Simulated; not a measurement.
Sc$_{2}$C:
```cif
data_C2Sc4
_chemical_formula_sum 'Sc4 C2'
_space_group_name_H-M_alt 'P 1'
_space_group_IT_number 1
_cell_length_a 3.57571
_cell_length_b 3.57571
_cell_length_c 6.41392
_cell_angle_alpha 90.000
_cell_angle_beta 90.000
_cell_angle_gamma 90.000
loop_
_space_group_symop_operation_xyz
  'x, y, z'
loop_
_atom_site_label
_atom_site_type_symbol
_atom_site_fract_x
_atom_site_fract_y
_atom_site_fract_z
_atom_site_occupancy
Sc1 Sc 0.00000 0.00000 0.00000 1
Sc2 Sc 0.50000 0.50000 0.00000 1
Sc3 Sc 0.50000 0.00000 0.37529 1
Sc4 Sc 0.00000 0.50000 0.62471 1
C1 C 0.50000 0.00000 0.73052 1
C2 C 0.00000 0.50000 0.26948 1
```

Relaxed with LDA.

**Question.** Decompose the optical modes at the zone centre into irreducible representations, and say which are infrared and Raman allowed.

**Answer.** Point group 4/mmm: Γ_opt = 2A1g + 2A2u + B1g + 3Eg + 2Eu. Infrared: A2u, Eu. Raman: A1g, B1g, Eg.

**Question.** Assign frequencies (DFPT, LDA (plane waves, PAW)).

**Answer.** B1g 119i, Eu 122, Eg 197, Eg 220, Eu 247, A2u 270, Eg 273, A1g 273, A2u 432, A1g 437 cm⁻¹.

Subscripts of B labels follow the axes of the standard setting.

Space group P4/nmm. The cell is a constructed one: a structure type filled with these elements; neither database checked (COD, Materials Project) lists it. Whether it is the stable phase at ambient conditions was not checked. Symmetry was held in the LDA relaxation. At this level the phase is dynamically unstable (imaginary phonons). No spin polarisation was allowed. As this level gives no gap, phonon frequencies hold no LO–TO term and depend on the k-mesh and smearing (Fermi–Dirac, 0.1 eV here).

Potentials: the earlier of the program's two PAW sets. The files were generated under PBE; for other functionals the program regenerates the frozen cores, and for LDA and PBEsol the local potential too.
